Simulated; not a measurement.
BiIO in space group P4/nmm (No. 129; Bi on 2c, O on 2a, I on 2c), PBE in a plane-wave PAW code, all energies at zero smearing, with the estimated change up to a 700 eV cutoff added, with one set of potentials and settings (totals compare only within such a set). Cell of 6 atoms (2 Bi, 2 O, 2 I): -40954.619 eV.

```csv
element,reference phase,E (eV/atom)
Bi,"R-3m, 2 atoms in the cell",-12396.5536
O,"C2/m, 4 atoms in the cell, spin-polarised",-565.0000
I,"Cmce, 4 atoms in the cell",-7512.9095
```

Formation energy per atom, worked out: (-40954.619 − 2×(-12396.5536) − 2×(-565.0000) − 2×(-7512.9095))/6 = -0.949 eV/atom (-92 kJ per mol of atoms), at 0 K, without zero-point energy or fitted corrections.

The workflow started from an entry of the Crystallography Open Database (COD, 295 K). Its standing as an ambient phase is unchecked. The cell was relaxed with PBE under the symmetry of its start; its stability against distortions is not shown here. The volume lies over 15 % above that of the usual cell of this phase: another minimum, or an error of the functional. A crystal of weakly bound layers computed without a dispersion correction: the cell and the soft elastic constants depend strongly on that. The references are the lowest solids computed at this level, not always the standard phases (solids in place of the gases). Scalar-relativistic: spin–orbit coupling is off unless named, which matters more the heavier the elements.

Potentials: the later of the program's two PAW sets.
